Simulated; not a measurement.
AlCo (rock salt), relaxed and computed with several functionals (plane waves, PAW).

```csv
functional,a (Å),ΔH_f (eV/atom),B₀ by P(V) fit (GPa)
PBEsol,4.732,0.27,132
r²SCAN,4.733,0.47,131
PBE,…,…,…
```

**Question.** What belongs in the gaps?

**Answer.** 
- PBE, a (Å): 4.788
- PBE, ΔH_f (eV/atom): 0.25
- PBE, B₀ by P(V) fit (GPa): 120

Typed or built starts, not in the databases checked: AlCo, rock salt. Began spin-polarised and lost the moments: AlCo, rock salt with PBEsol; AlCo, rock salt with r²SCAN; AlCo, rock salt with PBE. Unstable at this level: AlCo, rock salt with PBEsol; AlCo, rock salt with r²SCAN. All cells were relaxed under the symmetry of their starts (and spin orders); stability against distortions was not tested throughout.

Potentials: the earlier of the program's two PAW sets. The files were generated under PBE; for other functionals the program regenerates the frozen cores, and for LDA and PBEsol the local potential too.

The program is a plane-wave DFT code.

Formation energies count from the lowest solids of the elements computed at the same level, not from gases.
